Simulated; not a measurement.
Here is the system:

Li2CeP2:
```cif
data_CeLi2P2
_chemical_formula_sum 'Li2 Ce1 P2'
_space_group_name_H-M_alt 'P-3m1'
_space_group_IT_number 164
_space_group_name_Hall '-P 3 2"'
_cell_length_a 4.15187
_cell_length_b 4.15187
_cell_length_c 6.65645
_cell_angle_alpha 90.000
_cell_angle_beta 90.000
_cell_angle_gamma 120.000
loop_
_atom_site_label
_atom_site_type_symbol
_atom_site_symmetry_multiplicity
_atom_site_Wyckoff_symbol
_atom_site_fract_x
_atom_site_fract_y
_atom_site_fract_z
_atom_site_occupancy
Li1 Li 2 d 0.66667 0.33333 0.37877 1
Ce1 Ce 1 a 0.00000 0.00000 0.00000 1
P1 P 2 d 0.33333 0.66667 0.23128 1
```

This is the r²SCAN-relaxed structure.

All from plane-wave PAW r²SCAN, unless another level is named. Predict the Bader charges.

Li +0.87, Ce +1.71, P -1.72 e.

What about the electronic dielectric constant ε∞ (DFPT)?

14.0 (xx = yy), 8.69 (zz).

Next, the static dielectric constant ε0 (ions relaxed, cell fixed)?

26.5 (xx = yy), 13.9 (zz).

Next, the Born charges (a third of the trace)?

Li +1.01, Ce +4.52, P -3.27 e.

The workflow started from a Materials Project entry (that database holds measured and hypothetical structures alike); the Crystallography Open Database copy checked does not list it. Its standing as an ambient phase is unchecked. Symmetry was held in the r²SCAN relaxation; of distortions, only those at the zone centre were tested. No spin polarisation was allowed. The 4f shell is in the valence. No Hubbard U is applied. Scalar-relativistic: spin–orbit coupling is off unless named, which matters more the heavier the elements.

Potentials: the later of the program's two PAW sets.
